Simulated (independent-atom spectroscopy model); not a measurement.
Cu₃AsSe₄: ion backscattering

Material: Cu₃AsSe₄, density 5.653 g/cm³ (from a DFT-relaxed cell). Simulated ion backscattering from a thin film (Rutherford cross sections with L'Ecuyer screening, mean atomic weights, no energy loss or resonances); ideal resolution, and atoms about as light as the ion give no peak.

Input settings:

```yaml
task: "rbs"
elements: ["Cu", "As", "Se"]
counts: [3, 1, 4]
density: 5.653   # g/cm^3
ion: "He"
ion_energy: 1.5   # MeV
scattering_angle: 160   # deg
```

Conditions: 1.5 MeV ⁴He ions, scattering angle 160°.

```
energy (keV)  assignment  relative intensity  kinematic factor  cross section (b/sr)
        1174          Cu                54.5            0.7830                  2.03
        1219          As                23.5            0.8126                  2.63
        1232          Se               100.0            0.8214                  2.80
```
